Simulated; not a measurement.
Input file for the unnamed code:

Unnamed-code input:
```yaml
crystal:
  lattice:
    - [4.3976657268, 0.0, 0.0]
    - [0.0, 4.3254116247, 0.0]
    - [-2.1920733531, 0.0, 8.3105690985]
  atoms:
    - { symbol: Y, position: [0.600623065, 0.25, 0.2007556683] }
    - { symbol: Y, position: [0.399376935, 0.75, 0.7992443317] }
    - { symbol: Sn, position: [0.938679705, 0.25, 0.8781847846] }
    - { symbol: Sn, position: [0.061320295, 0.75, 0.1218152154] }
    - { symbol: Sn, position: [0.2496702771, 0.25, 0.4985772985] }
    - { symbol: Sn, position: [0.7503297229, 0.75, 0.5014227015] }
kpoints:
  mp_grid: { grid: [10, 10, 5] }
  band_path:
    path:
      - [[0.0, 0.0, 0.0], [0.0, 0.5, 0.0], [0.0, 0.5, 0.5], [0.0, 0.0, 0.5], [0.0, 0.0, 0.0], [-0.5, 0.0, 0.5], [-0.5, 0.5, 0.5], [0.0, 0.5, 0.0], [-0.5, 0.5, 0.0], [-0.5, 0.0, 0.0], [0.0, 0.0, 0.0]]  # Γ-Z-D-B-Γ-A-E-Z-C_2-Y_2-Γ
    npoints: 11
hamiltonian:
  xc: r2scan
  pseudopotentials: { kind: paw }
scf:
  n_extra_bands: 12
  convergence: { dr2_threshold: 0.0000000001 }
  occupations: { method: gaussian, width: 0.1 }
checkpoint: { write: metal.run }
output:
  forces: true
  stress: true
  eigenvalues: true
  cutoff_correction: 700 eV
  dos:
    e_range: [-15.0, 12.0]
    de: 0.05
    nscf_kmesh: { grid: [15, 14, 8] }
    projected: { site_lists: { cell: [Sn, Y] } }
```

Output (shortened):

```
Pseudopotentials: kind: paw
Pseudopotential: Y, paw, valence charge 11
Pseudopotential: Sn, paw, valence charge 14
Functional definition: r2SCAN
Crystal: 6 atoms, lattice volume = 158.081 Å³
Basis set: ecut = 500 eV, 4013 PW (Γ), exchange–correlation on 144×128×256 points (64 copies of the dense FFT grid, shifted against one another)
Bands: 51, of which v1, the nominal top of the filled ones, is band 39 counted from 1 (38 counted from 0)
Symmetry: 4 space group operations
Space group: P21/m (ITA 11), of the structure as read, at distance tolerance 5.4e-5 Å
k-points: 156 of 500
PAW frozen core: Y, regenerated for the run's functional
PAW frozen core: Sn, regenerated for the run's functional
Initial wavefunctions: pseudopotential atomic-orbital guess
Eigensolver: davidson
Functional: x = r2scan, c = r2scan; τ floored in thin density (d = 2e-4 eV/Å³)
SCF iter   1: F=—  HF=-31877.807313 eV  |F-HF|=—  |Δ(HF+E_count)|=         —  Δρ=5.78e-3  dr2=8.08e-2  dr2_τ=1.43e-2  ethr=1.77e-3  ⟨swp⟩=6.4  Hψ=31694  notcnv=0  defer=93
all-band conjugate gradients solve this SCF's bands
preconditioner: auto → Kerker (q_TF=auto, 2.425 Å⁻¹)
SCF iter   2: F=—  HF=-31877.903788 eV  |F-HF|=—  |Δ(HF+E_count)|=   9.65e-2  Δρ=3.63e-3  dr2=4.01e-2  dr2_τ=3.74e-4  ethr=1.04e-4  ⟨swp⟩=2.0  Hψ=14273  notcnv=0  defer=735
SCF iter   3: F=—  HF=-31877.896336 eV  |F-HF|=—  |Δ(HF+E_count)|=   7.45e-3  Δρ=5.47e-4  dr2=4.03e-4  dr2_τ=2.56e-4  ethr=5.14e-5  ⟨swp⟩=2.0  Hψ=14080  notcnv=0  defer=735
SCF iter   4: F=—  HF=-31877.897027 eV  |F-HF|=—  |Δ(HF+E_count)|=   6.91e-4  Δρ=2.34e-4  dr2=9.76e-5  dr2_τ=4.18e-6  ethr=5.17e-7  ⟨swp⟩=2.0  Hψ=13006  notcnv=0  defer=735
SCF iter   5: F=—  HF=-31877.897087 eV  |F-HF|=—  |Δ(HF+E_count)|=   6.04e-5  Δρ=6.49e-5  dr2=1.11e-5  dr2_τ=2.35e-7  ethr=1.25e-7  ⟨swp⟩=2.0  Hψ=12933  notcnv=0  defer=735
SCF iter   6: F=—  HF=-31877.897095 eV  |F-HF|=—  |Δ(HF+E_count)|=   7.40e-6  Δρ=2.46e-5  dr2=1.80e-6  dr2_τ=4.23e-8  ethr=1.42e-8  ⟨swp⟩=2.0  Hψ=13004  notcnv=0  defer=735
SCF iter   7: F=—  HF=-31877.897195 eV  |F-HF|=—  |Δ(HF+E_count)|=   1.00e-4  Δρ=8.77e-6  dr2=2.14e-7  dr2_τ=7.22e-9  ethr=2.31e-9  ⟨swp⟩=2.0  Hψ=11779  notcnv=0  defer=735
SCF iter   8: F=—  HF=-31877.897195 eV  |F-HF|=—  |Δ(HF+E_count)|=   1.05e-7  Δρ=2.31e-6  dr2=1.23e-8  dr2_τ=2.39e-10  ethr=2.75e-10  ⟨swp⟩=2.5  Hψ=12433  notcnv=0  defer=735
SCF iter  11: F=-31877.897195 eV  HF=-31877.897195 eV  |F-HF|=7.28e-12  |Δ(HF+E_count)|=  2.18e-11  Δρ=5.57e-8  dr2=1.10e-11  dr2_τ=2.68e-13  ethr=1.00e-12  ⟨swp⟩=11.0  Hψ=31689  notcnv=0
SCF 1 converged in 11 iterations: F = -31877.897195 eV  dr2 = 1.10e-11
NSCF: frozen V_eff on 111 k-points
NSCF: frozen V_eff on 488 k-points
WARN: pass on a band path, mesh or list of k-points …
SCF converged after 11 iterations
Free energy (F): -31877.897195 eV
Harris-Foulkes:  -31877.897195 eV  (|F-HF|=7.28e-12)
Internal energy: -31877.885817 eV  (E = F + TS)
E sigma→0 (E₀):  -31877.891506 eV
Entropy (-TS):   -0.011378 eV (-1.896 meV/atom)
Estimated correction to a cutoff of 700 eV: -0.004258 eV
Fermi energy:    11.279399 eV
--- Per-component energies (eV) ---
  E_band       = -533.928712
  E_kinetic    = 1359.913029
  E_local      = -4458.327233  (includes V_loc(G=0)·N_el)
  E_nonlocal   = -31.736358
  E_hartree    = 2485.882533
  E_xc         = -1836.572295
  E_vxc        = -865.327915  (∫ρ·V_xc dr)
  E_paw        = -22324.343660  (= ΣΔE_a)
  E_vpaw       = -1561.239762  (= ΣTr[D̂ρ^β])
  E_aug_tail   = 0.000005  (compensation charges beyond the density's cutoff)
  E_vtau       = 51.024531  (kinetic-family band-sum trace: ∫τ·v_τ [+ j·A + Jᵃ·Aᵃ] dr)
  E_ewald      = -7075.335211
  E_core_change = 2.633372  (= ΣΔE_core)
  E_smearing   = -0.011378  (= −TS)
  E_closure    =  0.000000  (closes the sum)
  Σ components = -31877.897195   (vs F -31877.897195, Δ=0.00e0)
  [band-id]    e_kinetic+e_local+e_nonlocal+2·e_hartree+e_vxc+e_vpaw+e_augmentation_tail+e_vtau = -533.928637   (vs E_band -533.928712, Δ=7.54e-5)
--- Forces (eV/Å), atoms counted from 1 ---
  atom   1  Y     -0.00150610     0.00000000     0.00052994
  atom   2  Y      0.00150610     0.00000000    -0.00052994
  atom   3  Sn     0.01013592     0.00000000    -0.00109236
  atom   4  Sn    -0.01013592     0.00000000     0.00109236
  atom   5  Sn    -0.02261360     0.00000000     0.00007291
  atom   6  Sn     0.02261360     0.00000000    -0.00007291
  max |Σ_I F_I| component: 0.0 eV/Å
--- Stress (GPa, compression-positive) ---
       -0.002766       0.000000      -0.078151
        0.000000       0.004166       0.000000
       -0.078151       0.000000       0.003143
  P = ⅓ Tr σ = 0.0015 GPa (0.015 kbar)
  The stress holds the Pulay correction. Without it, at fixed plane waves, as pw.x and ABINIT print it: P = -0.0113 GPa
  The stress includes an estimate of the error left by incomplete SCF convergence (largest component  0.0000 GPa …
--- Band table (eV; the first three rows and the last of 156) ---
  k-point 0: bands = ["-32.8789", "-32.8726", "-12.2994", "-12.2479", "-12.2373", "-12.2201", "-12.2181", "-12.1979", "-10.7908", "-10.6430", "-10.6120", "-10.5427", "-10.5144", "-10.5109", "-10.5056", "-10.4202", "-10.4132", "-10.4054", "-10.4044", "-10.4031", "-10.3991", "-10.3498", "-10.3330", "-10.3292", "-10.3181", "-10.2697", "-10.2693", "-10.2406", "0.7192", "2.2303", "4.3938", "7.9505", "9.2593", "9.4621", "9.4823", "10.0823", "10.0830", "10.1502", "10.6866", "12.1351", "13.7674", "13.9190", "13.9507", "14.0571", "14.1233", "14.1286", "14.2241", "14.2300", "15.3189", "15.3446", "15.5491"]
  k-point 1: bands = ["-32.8789", "-32.8726", "-12.2994", "-12.2469", "-12.2383", "-12.2200", "-12.2197", "-12.1962", "-10.7908", "-10.6425", "-10.6125", "-10.5427", "-10.5134", "-10.5117", "-10.5046", "-10.4202", "-10.4138", "-10.4111", "-10.4033", "-10.3999", "-10.3988", "-10.3494", "-10.3316", "-10.3293", "-10.3189", "-10.2705", "-10.2693", "-10.2404", "0.8054", "1.9927", "4.7122", "7.9573", "8.6818", "9.2687", "9.4749", "10.0730", "10.1568", "10.5327", "10.9265", "11.9824", "13.5840", "13.7590", "13.8657", "14.0811", "14.1344", "14.1468", "14.3833", "14.6690", "15.4691", "15.6339", "15.6856"]
  k-point 2: bands = ["-32.8788", "-32.8727", "-12.2994", "-12.2445", "-12.2408", "-12.2220", "-12.2200", "-12.1938", "-10.7908", "-10.6418", "-10.6133", "-10.5427", "-10.5129", "-10.5117", "-10.5030", "-10.4201", "-10.4152", "-10.4148", "-10.4034", "-10.4013", "-10.3949", "-10.3489", "-10.3293", "-10.3292", "-10.3201", "-10.2720", "-10.2693", "-10.2400", "1.0332", "1.5742", "5.2626", "7.8572", "7.9695", "9.2840", "9.4966", "10.0563", "10.1677", "10.5244", "11.3014", "12.1945", "13.3259", "13.6162", "13.7464", "13.9154", "14.0550", "14.1516", "14.2379", "15.3262", "15.8521", "16.1124", "16.1435"]
  k-point 155: bands = ["-32.8720", "-32.8720", "-12.2880", "-12.2880", "-12.2848", "-12.2848", "-12.2310", "-12.2310", "-10.6456", "-10.6456", "-10.5232", "-10.5232", "-10.5077", "-10.5077", "-10.4924", "-10.4924", "-10.4179", "-10.4179", "-10.4120", "-10.4120", "-10.3921", "-10.3921", "-10.3349", "-10.3349", "-10.3154", "-10.3154", "-10.2577", "-10.2577", "3.7688", "3.7688", "4.4769", "4.4769", "7.0147", "7.0147", "8.8207", "8.8207", "9.2450", "9.2450", "10.1805", "10.1805", "14.1000", "14.1000", "14.7748", "14.7748", "14.9355", "14.9355", "15.2312", "15.2312", "16.0868", "16.0868", "16.8365"]
  band table: 51 of 51 bands, residual norms ≤ 1.0e-3 eV
```

Cost: roughly 6 core-minutes on shared cores.

Space group Cmcm. The workflow started from a Materials Project entry (that database holds measured and hypothetical structures alike); the Crystallography Open Database copy checked does not list it. Its standing as an ambient phase is unchecked. The cell was relaxed with r²SCAN under the symmetry of its start; its stability against distortions is not shown here. No spin polarisation was allowed. Point labels and valley counts follow the cell and symmetry of the run, lower than the named group. Axis ratios of metals converge slowly with the k-mesh, so a and c are less sure than the volume. Scalar-relativistic: spin–orbit coupling is off unless named, which matters more the heavier the elements.

Potentials: the later of the program's two PAW sets.

The unnamed code is a plane-wave DFT program.
